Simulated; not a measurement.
Input:

LiSiN:
```yaml
crystal:
  lattice:
    - [2.81596, 0.00000, 0.00000]
    - [-1.40798, 2.43869, 0.00000]
    - [0.00000, 0.00000, 9.22919]
  atoms:
    - { symbol: Li, position: [0.33333, 0.66667, 0.26998] }
    - { symbol: Li, position: [0.66667, 0.33333, 0.76998] }
    - { symbol: Si, position: [0.00000, 0.00000, 0.01455] }
    - { symbol: Si, position: [0.00000, 0.00000, 0.51455] }
    - { symbol: N, position: [0.33333, 0.66667, 0.60629] }
    - { symbol: N, position: [0.66667, 0.33333, 0.10629] }
```

This is the PBEsol-relaxed structure.

Question: All from DFT-PBEsol with PAW potentials, unless another level is named. Estimate the electronic dielectric constant ε∞ (DFPT).

Answer: 11.5 (xx = yy), 6.35 (zz).

Question: Give the largest static χ(2) component.

Answer: 150 pm/V.

Question: Next, the Born charges (a third of the trace)?

Answer: Li +1.10, Si +1.87, N -2.97 e.

Space group P6_3mc. The start of the workflow was typed in or built on a structure type; neither database checked (COD, Materials Project) lists it. Its standing as an ambient phase is unchecked. The PBEsol relaxation kept the symmetry of its start; whether a distortion lowers the energy is not shown.

Potentials: the earlier of the program's two PAW sets. The files were generated under PBE; for other functionals the program regenerates the frozen cores, and for LDA and PBEsol the local potential too.
